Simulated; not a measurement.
CsCl (CsCl type, Pm-3m) under volume change, DFT-LDA with PAW potentials, scaled uniformly.

```
V (Å³/atom)  E − E(relaxed) (meV/atom)  P (GPa)  gap on the k-mesh (eV)
-----------  -------------------------  -------  ----------------------
28.457                            23.9     2.99                    4.80
29.395                             9.9     1.81                    4.87
30.334                             2.3     0.82                    4.94
31.272                             0.0     0.00                    4.99
32.210                             2.0    -0.68                    5.04
33.148                             7.7    -1.24                    5.08
34.086                            16.4    -1.71                    4.97
```

### Question
What does a third-order Birch–Murnaghan fit give for V₀, B₀ and B′?

### Answer
V₀ = 31.28 Å³/atom, B₀ = 24.8 GPa, B′ = 5.2.

The cell was relaxed with LDA under the symmetry of its start. Spin–orbit coupling is left out wherever it is not named.

Potentials: the later of the program's two PAW sets.
